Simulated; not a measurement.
A plane-wave DFT run (scalar-relativistic PAW potentials unless the input names others): input and command.

```yaml
crystal:
  lattice:
    - [0.0, 3.998970112, 3.998970112]
    - [3.998970112, 0.0, 3.998970112]
    - [3.998970112, 3.998970112, 0.0]
  atoms:
    - { symbol: Sr, position: [0.25, 0.25, 0.25] }
    - { symbol: Sr, position: [0.75, 0.75, 0.75] }
    - { symbol: Zr, position: [0.5, 0.5, 0.5] }
    - { symbol: Ge, position: [0.0, 0.0, 0.0] }
    - { symbol: O, position: [0.757222157, 0.2370311208, 0.242777843] }
    - { symbol: O, position: [0.242777843, 0.7629688792, 0.757222157] }
    - { symbol: O, position: [0.2370311208, 0.757222157, 0.242777843] }
    - { symbol: O, position: [0.7629688792, 0.242777843, 0.757222157] }
    - { symbol: O, position: [0.2399044819, 0.2399044819, 0.7658422403] }
    - { symbol: O, position: [0.7600955181, 0.7600955181, 0.2341577597] }
basis:
  ecutwfc: 420
kpoints:
  mp_grid: { grid: [6, 5, 7] }
hamiltonian:
  xc: pbe
scf:
  occupations: { method: gaussian, width: 0.05 }
  max_iter: 50
output:
  forces: true
  eigenvalues: true
  stress: true
```

```bash
dft run input.yaml --threads 2 --pin off --max-ram 5120MiB --backend cpu --events-out ev --progress --plain --runs-dir out
```

Abridged log:
```
Warning: crystal.symmetry: narrowed to the stabiliser of the k-point mesh — unitary ops 4 → 2; excluded 2 operations that carry a point of the 6×5×7 mesh (shift [0, 0, 0]) off the mesh (the run samples exactly the mesh kpoints.mp_grid names, as under crystal.symmetry.detect: false, and its converged state has the mesh's symmetry, not the crystal's; ε∞, the Born charges and the force constants of a linear response (`dielectric:` by the response, `phonons.method: dfpt`) are averaged over those of the crystal's operations that the state keeps within a tolerance, where `mesh_tensors`, `unaveraged_ ...
Pseudopotentials: kind: paw
Pseudopotential: Sr, paw, valence charge 10, recommended cutoff 420 eV (normal)
Pseudopotential: Zr, paw, valence charge 12, recommended cutoff 420 eV (normal)
Pseudopotential: Ge, paw, valence charge 14, recommended cutoff 420 eV (normal)
Pseudopotential: O, paw, valence charge 6, recommended cutoff 420 eV (normal)
Functional definition: PBE
Crystal: 10 atoms, lattice volume = 127.901 Å³
Basis set: ecut = 420 eV, 2445 PW (Γ), exchange–correlation on 80×80×80 points (8 copies of the dense FFT grid, shifted against one another)
Bands: 51, of which v1, the nominal top of the filled ones, is band 41 counted from 1 (40 counted from 0)
Symmetry: 2 space group operations
k-points: 106 of 210
Initial density: superposition of atomic densities (neutral atoms: chi_scale 0, normalization atom), corrected by the library's trained network
Initial wavefunctions: pseudopotential atomic-orbital guess
Functional: x = pbe(κ = 0.804, μ = 0.21951497), c = pbe(β = 0.06672455)
SCF iter   1: F=—  HF=-18984.663654 eV  |F-HF|=—  |Δ(HF+E_count)|=         —  Δρ=1.45e-3  dr2=4.04e-3  ethr=1.77e-3  ⟨swp⟩=11.0  Hψ=29028  notcnv=0  defer=45
SCF iter   2: F=—  HF=-18984.664711 eV  |F-HF|=—  |Δ(HF+E_count)|=   1.06e-3  Δρ=7.92e-4  dr2=8.67e-4  ethr=4.93e-6  ⟨swp⟩=2.9  Hψ=11109  notcnv=0  defer=148
SCF iter   3: F=—  HF=-18984.664855 eV  |F-HF|=—  |Δ(HF+E_count)|=   1.43e-4  Δρ=5.93e-4  dr2=2.71e-4  ethr=1.06e-6  ⟨swp⟩=2.0  Hψ=7874  notcnv=0  defer=32
automatic band count: iteration 3 solves 49 bands in place of 51: the levels show a gap, and the empty bands left out lie too high to hold charge; the band table lists the bands solved (type scf.n_extra_bands for more)
SCF iter   4: F=—  HF=-18984.664809 eV  |F-HF|=—  |Δ(HF+E_count)|=   4.53e-5  Δρ=1.73e-4  dr2=2.10e-5  ethr=3.30e-7  ⟨swp⟩=2.0  Hψ=7874  notcnv=0  defer=32
SCF iter   5: F=—  HF=-18984.664824 eV  |F-HF|=—  |Δ(HF+E_count)|=   1.48e-5  Δρ=3.76e-5  dr2=1.75e-6  ethr=2.56e-8  ⟨swp⟩=2.9  Hψ=9546  notcnv=0  defer=32
SCF iter   6: F=—  HF=-18984.664825 eV  |F-HF|=—  |Δ(HF+E_count)|=   1.09e-6  Δρ=1.23e-5  dr2=1.67e-7  ethr=2.14e-9  ⟨swp⟩=2.0  Hψ=8471  notcnv=0  defer=32
SCF iter   7: F=-18984.664825 eV  HF=-18984.664825 eV  |F-HF|=2.62e-8  |Δ(HF+E_count)|=   6.32e-8  Δρ=7.21e-6  dr2=5.49e-8  ethr=1.22e-10  ⟨swp⟩=11.9  Hψ=23483  notcnv=0
SCF 1 converged in 7 iterations: F = -18984.664825 eV  dr2 = 5.49e-8
SCF converged after 7 iterations
Free energy (F): -18984.664825 eV
Harris-Foulkes:  -18984.664825 eV  (|F-HF|=2.62e-8)
Internal energy: -18984.664825 eV  (E = F + TS)
E sigma→0 (E₀):  -18984.664825 eV
Fermi energy:    11.763422 eV
--- Forces (eV/Å), atoms counted from 1 ---
  atom   1  Sr     0.00009855     0.00010367     0.00007701
  atom   2  Sr    -0.00009855    -0.00010367    -0.00007701
  atom   3  Zr     0.00000000     0.00000000     0.00000000
  atom   4  Ge     0.00000000     0.00000000     0.00000000
  atom   5  O     -0.00143190    -0.00045175    -0.01302209
  atom   6  O      0.00143190     0.00045175     0.01302209
  atom   7  O     -0.00047150    -0.00141071    -0.01303582
  atom   8  O      0.00047150     0.00141071     0.01303582
  atom   9  O      0.01293745     0.01293022    -0.00137767
  atom  10  O     -0.01293745    -0.01293022     0.00137767
--- Stress (GPa, compression-positive) ---
       -0.014284       0.005723       0.000139
        0.005723      -0.014395      -0.000019
        0.000139      -0.000019      -0.027162
  P = ⅓ Tr σ = -0.0186 GPa (-0.186 kbar)
```

One setting here is unusual or wrong in general: a mesh that breaks the symmetry (kpoints.mp_grid.grid: [6, 6, 6] → [6, 5, 7]). For this cell it did little harm to the result: the run converged in 7 SCF iterations (reference: 7) with an energy at zero smearing 0.01 meV/atom above the reference's, pressure -0.02 GPa, largest force 0.018 eV/Å, gap on the mesh 4.21 eV. The program drops the symmetry operations that the mesh breaks, which leaves more k-points to solve, 106 here. A reference run from the same start on usual settings converged with pressure -0.02 GPa, largest force 0.018 eV/Å, gap on the mesh 4.13 eV.

Time: 22 s on 2 threads of Arm Neoverse V1 (shared host), peak memory 0.75 GiB.